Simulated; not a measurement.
According to the unnamed program at the PBEsol level (PAW), SiOs in the CsCl type structure (Pm-3m) relaxes to a = 2.934 Å. Against the elements it lies at -0.41 eV/atom, with no fitted shifts.

Electronic character: metallic (no gap). Gap from PBEsol with spin–orbit coupling: none (metallic).

The bulk modulus is 308 GPa.

The first step of the workflow began from a Materials Project structure, measured or hypothetical; the Crystallography Open Database copy checked does not list it. COD files the formula under space group No. 198. Whether it is the stable phase at ambient conditions was not checked. The PBEsol relaxation kept the symmetry of its start; whether a distortion lowers the energy is not shown. The run is not spin-polarised. The references are the lowest solids computed at this level, not always the standard phases. Spin–orbit coupling is left out wherever it is not named.

Potentials: the later of the program's two PAW sets.
